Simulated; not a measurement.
A starting guess for V:

```xyz
1
Lattice="-1.5100 1.5100 1.5100 1.5100 -1.5100 1.5100 1.5100 1.5100 -1.5100" Properties=species:S:1:pos:R:3 pbc="T T T"
V      0.0000     0.0000     0.0000
```
Starting moments (μB, in the order of the atoms V): 2.0.

Problem. What pressure does plane-wave PAW r²SCAN find here?

Solution. -6.6 GPa.

Problem. Cell and atoms are relaxed under the start's symmetry. What changes?

Solution. The volume shrinks by 3.6 % and the energy changes by -11 meV/atom; space group Im-3m. Structure at the end of this first relaxation, on a 15×15×15 k-mesh:
```xyz
1
Lattice="-1.4915 1.4915 1.4915 1.4915 -1.4915 1.4915 1.4915 1.4915 -1.4915" Properties=species:S:1:pos:R:3 pbc="T T T"
V      0.0000     0.0000     0.0000
```

Symmetry was held in the r²SCAN relaxation. The workflow began spin-polarised and lost its moments.

Potentials: the earlier of the program's two PAW sets. The files were generated under PBE; for other functionals the program regenerates the frozen cores, and for LDA and PBEsol the local potential too.
